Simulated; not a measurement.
Crystals of one structure type (bcc (W type)), relaxed and computed with DFT-LDA with PAW potentials.

```json
[
 {"crystal": "Na", "a (Å)": "…", "spin order, net moment (μB/atom)": "not spin-polarised"},
 {"crystal": "Ca", "a (Å)": "4.216", "spin order, net moment (μB/atom)": "not spin-polarised"},
 {"crystal": "V", "a (Å)": "2.926", "spin order, net moment (μB/atom)": "moments vanished"},
 {"crystal": "Fe", "a (Å)": "2.751", "spin order, net moment (μB/atom)": "ferromagnetic; net 2.01"},
 {"crystal": "Rb", "a (Å)": "5.371", "spin order, net moment (μB/atom)": "not spin-polarised"},
 {"crystal": "Cs", "a (Å)": "5.759", "spin order, net moment (μB/atom)": "not spin-polarised"},
 {"crystal": "Ba", "a (Å)": "4.751", "spin order, net moment (μB/atom)": "not spin-polarised"},
 {"crystal": "Ta", "a (Å)": "3.253", "spin order, net moment (μB/atom)": "not spin-polarised"}
]
```

### Question
Fill in the missing entries.

### Answer

- Na, a (Å): 4.053

Spin orders computed, not proven ground states: Fe, bcc (W type) ferromagnetic. Not the usual ambient phase: Ca, bcc (W type). Relaxed far from the usual cell of the phase: Cs, bcc (W type); Ba, bcc (W type). Began spin-polarised and lost the moments: V, bcc (W type). All cells were relaxed under the symmetry of their starts (and spin orders); stability against distortions was not tested throughout. Named crystals with no word on spin ran without spin polarisation. Spin–orbit coupling is left out wherever it is not named.

Potentials: the earlier of the program's two PAW sets. The files were generated under PBE; for other functionals the program regenerates the frozen cores, and for LDA and PBEsol the local potential too.
